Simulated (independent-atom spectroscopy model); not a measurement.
**X-ray reflectivity of B₄C / SiO₂**

Simulated: specular X-ray reflectivity by Parratt recursion with Névot-Croce roughness and Henke factors; no beam divergence or background; θ is the grazing angle of incidence, not 2θ. Photon energy 8047.8 eV; layers from the top.

```tsv
layer	density (g/cm³)	thickness (nm)	roughness of its top (nm)
B₄C	2.34	3.57	0.13
SiO₂	2.2	substrate	0.48
```

```tsv
θ (°)	log₁₀ R
0.1	0.00
0.15	-0.01
0.2	-0.02
0.25	-0.95
0.3	-1.48
0.35	-1.84
0.4	-2.13
0.45	-2.37
0.5	-2.58
0.55	-2.76
0.6	-2.93
0.65	-3.08
0.7	-3.22
0.75	-3.35
0.8	-3.47
0.85	-3.58
0.9	-3.68
0.95	-3.78
1	-3.87
1.05	-3.96
1.1	-4.04
1.15	-4.12
1.2	-4.19
1.25	-4.26
1.3	-4.33
1.35	-4.40
1.4	-4.47
1.45	-4.53
1.5	-4.59
1.55	-4.65
1.6	-4.71
1.65	-4.77
1.7	-4.83
1.75	-4.88
1.8	-4.93
1.85	-4.99
1.9	-5.04
1.95	-5.09
2	-5.13
2.05	-5.18
2.1	-5.22
2.15	-5.27
2.2	-5.31
2.25	-5.35
2.3	-5.39
2.35	-5.43
2.4	-5.47
2.45	-5.51
2.5	-5.55
2.55	-5.59
```

The reflectivity stays below one half from 0.25° on. Away from its ends the grid shows no minima deeper than 0.02 in log₁₀ R, and log₁₀ R is -5.6 at 2.55°.
